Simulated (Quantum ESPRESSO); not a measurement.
KCdF$_{3}$, space group P4/mmm (No. 123):

```yaml
crystal:
  lattice:
    - [4.36018, 0.00000, 0.00000]
    - [0.00000, 4.36018, 0.00000]
    - [0.00000, 0.00000, 4.42591]
  atoms:
    - { symbol: K, position: [0.00000, 0.00000, 0.00000] }
    - { symbol: Cd, position: [0.50000, 0.50000, 0.50000] }
    - { symbol: F, position: [0.00000, 0.50000, 0.50000] }
    - { symbol: F, position: [0.50000, 0.00000, 0.50000] }
    - { symbol: F, position: [0.50000, 0.50000, 0.00000] }
```
The cell was made here from a computed Materials Project entry: strained by +1 % along the cube axis and by -0.5 % across it, atoms relaxed (PBE without dispersion, pw.x of a modified build of Quantum ESPRESSO, symmetry kept). The parent is KCdF3 in Pm-3m; whether this form has been observed was not checked. Stability against distortions was not tested.

| site | Wyckoff letter | site symmetry |
|---|---|---|
| K | a | 4/mmm |
| Cd | d | 4/mmm |
| F1 | e | mmm |
| F2 | c | 4/mmm |

Cores are frozen. Against all-electron runs on small test molecules, this scheme's |Vzz| missed by −6 to +4 % (−29 % in KF) on F. Cd had no test against all-electron runs.

**Question.** Where does symmetry force the field gradient to vanish or to be axial, and what does a PBE PAW density (pw.x of Quantum ESPRESSO, JTH datasets) with the all-electron reconstruction of Petrilli and co-workers give?

**Answer.** 
```json
[
 {"site": "K", "by symmetry": "axial, η = 0 (an axis of order 3 or more)", "Vzz (a.u.)": "under 0.02", "η_Q": "–"},
 {"site": "Cd", "by symmetry": "axial, η = 0 (an axis of order 3 or more)", "Vzz (a.u.)": "0.151", "η_Q": "0.00"},
 {"site": "F1", "by symmetry": "η is free", "Vzz (a.u.)": "0.879", "η_Q": "0.01"},
 {"site": "F2", "by symmetry": "axial, η = 0 (an axis of order 3 or more)", "Vzz (a.u.)": "0.834", "η_Q": "0.00"}
]
```
